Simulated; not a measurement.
## CdSe with Na replacing Cd: do the settings matter for the field gradients?

This input was run with an electronic-structure code:

```yaml
crystal:
  lattice:
    - [12.9, 0.0, 0.0]
    - [-4.3, 7.4478184726, 0.0]
    - [0.0, 0.0, 14.04]
  atoms:
    - { symbol: Na, position: [0.1111111111, 0.3333333334, 0.0] }
    - { symbol: Cd, position: [0.1111111111, 0.3333333334, 0.5] }
    - { symbol: Cd, position: [0.1111111111, 0.8333333334, 0.0] }
    - { symbol: Cd, position: [0.1111111111, 0.8333333334, 0.5] }
    - { symbol: Cd, position: [0.4444444444, 0.3333333334, 0.0] }
    - { symbol: Cd, position: [0.4444444444, 0.3333333334, 0.5] }
    - { symbol: Cd, position: [0.4444444444, 0.8333333334, 0.0] }
    - { symbol: Cd, position: [0.4444444444, 0.8333333334, 0.5] }
    - { symbol: Cd, position: [0.7777777778, 0.3333333334, 0.0] }
    - { symbol: Cd, position: [0.7777777778, 0.3333333334, 0.5] }
    - { symbol: Cd, position: [0.7777777778, 0.8333333334, 0.0] }
    - { symbol: Cd, position: [0.7777777778, 0.8333333334, 0.5] }
    - { symbol: Cd, position: [0.2222222222, 0.1666666666, 0.25] }
    - { symbol: Cd, position: [0.2222222222, 0.1666666666, 0.75] }
    - { symbol: Cd, position: [0.2222222222, 0.6666666666, 0.25] }
    - { symbol: Cd, position: [0.2222222222, 0.6666666666, 0.75] }
    - { symbol: Cd, position: [0.5555555556, 0.1666666666, 0.25] }
    - { symbol: Cd, position: [0.5555555556, 0.1666666666, 0.75] }
    - { symbol: Cd, position: [0.5555555556, 0.6666666666, 0.25] }
    - { symbol: Cd, position: [0.5555555556, 0.6666666666, 0.75] }
    - { symbol: Cd, position: [0.8888888889, 0.1666666666, 0.25] }
    - { symbol: Cd, position: [0.8888888889, 0.1666666666, 0.75] }
    - { symbol: Cd, position: [0.8888888889, 0.6666666666, 0.25] }
    - { symbol: Cd, position: [0.8888888889, 0.6666666666, 0.75] }
    - { symbol: Se, position: [0.1111111111, 0.3333333334, 0.1925] }
    - { symbol: Se, position: [0.1111111111, 0.3333333334, 0.6925] }
    - { symbol: Se, position: [0.1111111111, 0.8333333334, 0.1925] }
    - { symbol: Se, position: [0.1111111111, 0.8333333334, 0.6925] }
    - { symbol: Se, position: [0.4444444444, 0.3333333334, 0.1925] }
    - { symbol: Se, position: [0.4444444444, 0.3333333334, 0.6925] }
    - { symbol: Se, position: [0.4444444444, 0.8333333334, 0.1925] }
    - { symbol: Se, position: [0.4444444444, 0.8333333334, 0.6925] }
    - { symbol: Se, position: [0.7777777778, 0.3333333334, 0.1925] }
    - { symbol: Se, position: [0.7777777778, 0.3333333334, 0.6925] }
    - { symbol: Se, position: [0.7777777778, 0.8333333334, 0.1925] }
    - { symbol: Se, position: [0.7777777778, 0.8333333334, 0.6925] }
    - { symbol: Se, position: [0.2222222222, 0.1666666666, 0.4425] }
    - { symbol: Se, position: [0.2222222222, 0.1666666666, 0.9425] }
    - { symbol: Se, position: [0.2222222222, 0.6666666666, 0.4425] }
    - { symbol: Se, position: [0.2222222222, 0.6666666666, 0.9425] }
    - { symbol: Se, position: [0.5555555556, 0.1666666666, 0.4425] }
    - { symbol: Se, position: [0.5555555556, 0.1666666666, 0.9425] }
    - { symbol: Se, position: [0.5555555556, 0.6666666666, 0.4425] }
    - { symbol: Se, position: [0.5555555556, 0.6666666666, 0.9425] }
    - { symbol: Se, position: [0.8888888889, 0.1666666666, 0.4425] }
    - { symbol: Se, position: [0.8888888889, 0.1666666666, 0.9425] }
    - { symbol: Se, position: [0.8888888889, 0.6666666666, 0.4425] }
    - { symbol: Se, position: [0.8888888889, 0.6666666666, 0.9425] }
total_charge: -1
kpoints:
  mp_grid: { grid: [1, 1, 1] }
scf:
  occupations: { method: fermi_dirac, width: 0.01 }
  initial_density: { chi_scale: 0.0 }
  eigensolver: { kind: davidson }
hamiltonian:
  xc: pbe
  pseudopotentials: { kind: paw }
output:
  forces: true
  stress: true
  populations: true
  efg: { quadrupole_moments_barn: { Na: 0.104 }, contact_densities: true }
```

```sh
dft run input.yaml --threads 4 --pin off --max-ram 10240MiB --backend cpu --events-out ev --progress --plain --runs-dir out
```

It converged. Of its output the block on the nuclei alone is shown, without the SCF iterations, energies, forces and stress (one atom of each set, the first 14 sets):

```
--- PAW observables at the nuclei: V_zz in 10²¹ V/m², potentials from the cell's mean, atoms counted from 1 ---
  atom   1  Na V_zz =    +0.586864   η = 0.8617   by run symmetry: allowed   C_q = +1.4758 MHz
            electrostatic potential = -981.033666 V   contact ρ = 5905.592202 e/Å³
  atom   2  Cd V_zz =    +4.051095   η = 0.9670   by run symmetry: allowed
            electrostatic potential = -7703.918171 V   contact ρ = 1035905.224317 e/Å³
  atom   3  Cd V_zz =    +5.882661   η = 0.8389   by run symmetry: allowed
            electrostatic potential = -7704.322195 V   contact ρ = 1035906.289225 e/Å³
  atom   4  Cd V_zz =    +4.043286   η = 0.9697   by run symmetry: allowed
            electrostatic potential = -7703.919907 V   contact ρ = 1035905.983890 e/Å³
  atom   5  Cd V_zz =    +5.644674   η = 0.3211   by run symmetry: allowed
            electrostatic potential = -7704.186736 V   contact ρ = 1035907.114364 e/Å³
  atom   6  Cd V_zz =    +4.255331   η = 0.8150   by run symmetry: allowed
            electrostatic potential = -7703.883665 V   contact ρ = 1035905.804682 e/Å³
  atom   7  Cd V_zz =    +5.739726   η = 0.3258   by run symmetry: allowed
            electrostatic potential = -7704.158959 V   contact ρ = 1035906.109134 e/Å³
  atom   8  Cd V_zz =    +4.270504   η = 0.8160   by run symmetry: allowed
            electrostatic potential = -7703.880938 V   contact ρ = 1035905.734972 e/Å³
  atom   9  Cd V_zz =    +5.674182   η = 0.9368   by run symmetry: allowed
            electrostatic potential = -7704.177894 V   contact ρ = 1035906.559043 e/Å³
  atom  10  Cd V_zz =    +4.255431   η = 0.9597   by run symmetry: allowed
            electrostatic potential = -7703.882988 V   contact ρ = 1035905.812688 e/Å³
  atom  11  Cd V_zz =    +5.644901   η = 0.9727   by run symmetry: allowed
            electrostatic potential = -7704.149084 V   contact ρ = 1035905.990081 e/Å³
  atom  12  Cd V_zz =    +4.287209   η = 0.9442   by run symmetry: allowed
            electrostatic potential = -7703.879841 V   contact ρ = 1035905.761986 e/Å³
  atom  13  Cd V_zz =    -5.485963   η = 0.9108   by run symmetry: allowed
            electrostatic potential = -7704.064218 V   contact ρ = 1035905.535461 e/Å³
  atom  14  Cd V_zz =    -3.394633   η = 0.5838   by run symmetry: allowed
            electrostatic potential = -7704.088437 V   contact ρ = 1035905.392864 e/Å³
```

(1) Can these gradients be trusted, and how do they compare with a run on standard settings?

Answers

(1) Not as converged values. Against the standard input the change is `scf.initial_density.chi_scale`: not typed → 0.0; `scf.eigensolver.kind`: not typed → davidson; `kpoints.mp_grid.grid`: [2, 3, 2] → [1, 1, 1]. A site carries the number of its first atom; V_zz in 10²¹ V/m².

```tsv
site	atom	V_zz standard	η standard	V_zz here	η here
Na	1	0.43	0.04	0.59	0.86
Cd2	2	2.43	0.03	4.05	0.97
Cd3	3	4.79	0.26	5.88	0.84
Cd18	18	2.54	0.01	4.15	0.94
Cd22	22	1.23	0.49	3.27	0.91
Se25	25	-17.24	0.03	10.61	0.98
Se27	27	-2.63	0.65	-7.24	0.30
Se29	29	-2.29	0.48	-5.98	0.19
Se31	31	-2.26	0.48	-5.97	0.22
Se33	33	-2.22	0.37	-6.53	0.11
Se35	35	-2.17	0.37	-6.45	0.11
Se38	38	-18.37	0.05	-21.3	0.15
Se39	39	-2.93	0.21	-6.36	0.27
Se40	40	-18.37	0.07	-20.1	0.25
Se42	42	-1.52	0.37	-7.43	0.53
Se45	45	-2.82	0.22	-5.96	0.14
Se46	46	-17.49	0.03	-14.02	0.90
Se48	48	-0.55	0.87	-7.67	0.53
```

The largest change of V_zz along a kept axis is on Se46, from -17.49 to -14.02. The whole tensor moves most on Se25, by 8.48 along its most changed direction. In per cent, |V_zz| changes by +23 to +166 on Cd, -20 to +16 on Se (all sites that start above 0.5, bar those whose gradient vanishes or changes sign or whose main axis turns by over 40°). Where |V_zz| stays above 0.1 and the axes keep their order, η moves most on Cd2, from 0.03 to 0.97. On Cd22, Cd5, Cd7, Cd21, Cd23, Cd8, Cd6, Cd24 (not all in the table) V_xx and V_yy change places (or their axes turn by over 50°), so the two values of η hide a larger change. On Se25, Se39, Se45, Se27, Se29, Se31, Se33, Se35 and 17 more sites (not all in the table) the largest principal value lies along another axis in the second run, so the two V_zz can't be compared directly. The table leaves out 30 of the 48 sites, with |V_zz| up to 7.14; their tensors move by 7.53 at most along any direction. The statements above cover all sites. SCF iterations: 9 and 11. In the changed run the k-mesh is coarser than the standard one, so its values aren't converged ones.

On the reference run: The defect repeats with the cell of 48 atoms, so it feels its images: sites between two images don't show the values beside a lone defect, and zeros or small values of η there can come from the images' arrangement. Cd and Se carry a gradient in the pure host already, so the values there aren't the defect's effect alone. A uniform background compensates the cell's charge. Without spin–orbit coupling (the program notes it for Cd) the gradients can shift by some per cent, and by up to a factor of two, as the program warns. With a gap of 0.6 eV on this mesh, small gradients can still move by 0.1 × 10²¹ V/m² or more as the k-mesh gets denser. The neighbours have not yet relaxed around the defect (largest force 0.67 eV/Å), so a real crystal will differ.

Timing: of two timed runs behind this (inputs of 48 atoms), the shorter took 59 s of wall time and the longer 6.4 min, on 4 threads of Arm Neoverse V1. The machines were shared, and the program was a development build.
